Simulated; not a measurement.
The relaxed structure here is a generated cell of CoO: the first start was made by placing the elements on the sites of a structure type, and the end was not matched to a known phase here, so it may be hypothetical. Known forms of CoO include space group No. 225.

A relaxed structure of CoO. Space group Pm-3m (No. 221), CsCl type. All values below come from PBEsol (plane waves to 420 eV, PAW, scalar-relativistic).

```cif
data_CoO
_chemical_formula_sum 'Co1 O1'
_space_group_name_H-M_alt 'P 1'
_space_group_IT_number 1
_cell_length_a 2.57296
_cell_length_b 2.57296
_cell_length_c 2.57296
_cell_angle_alpha 90.000
_cell_angle_beta 90.000
_cell_angle_gamma 90.000
loop_
_space_group_symop_operation_xyz
  'x, y, z'
loop_
_atom_site_label
_atom_site_type_symbol
_atom_site_fract_x
_atom_site_fract_y
_atom_site_fract_z
_atom_site_occupancy
Co1 Co 0.00000 0.00000 0.00000 1
O1 O 0.50000 0.50000 0.50000 1
```

Predict the band gap from PBEsol.

No gap: a half-metal at this level (one spin channel is gapped at the Fermi level).

Estimate the magnetic moment that PBEsol returns for this input.

Net 1.50 μB/atom, ferromagnetic.

Spin state reached: ferromagnetic (net 1.50 μB/atom), from parallel starting moments; other spin orders were not run from this start. Real CoO is an antiferromagnetic insulator. The d or f electrons are treated with no Hubbard U. A magnetic insulating state can be missed without it.

The run could not lower the symmetry of its start; a shaken copy of this end point relaxes with PBEsol to P6₃/mmc (No. 194), 0.42 eV/atom lower.
